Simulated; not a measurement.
Crystals of one structure type (Cu3Au type) and one family of elements, relaxed and computed with DFT-LDA with PAW potentials.

```
crystal  K_Hill (GPa)  G_Hill (GPa)
-------  ------------  ------------
ZrRh3             255           130
HfRh3             264             ?
TiRh3             278           150
ZrIr3             313           172
```

Fit a straight line to ln G against ln K and predict the withheld value.

Least squares on the 3 shown rows: ln G = 1.35 × ln K + (-2.603), with a scatter of 1 %. For HfRh3 this gives 138. The run itself gave 134, close to the line's value. The miss is larger than the scatter, but a line with two parameters through three points has a scatter that says little about how well it predicts, so this doesn't show that HfRh3 is a special case.

Standing as an ambient phase not checked: ZrRh3, Cu3Au type; HfRh3, Cu3Au type; TiRh3, Cu3Au type; ZrIr3, Cu3Au type. All cells were relaxed under the symmetry of their starts (and spin orders); stability against distortions was not tested throughout. Rows with no word on spin ran without spin polarisation. Scalar-relativistic: spin–orbit coupling is off unless named, which matters more the heavier the elements.

Potentials: the later of the program's two PAW sets.
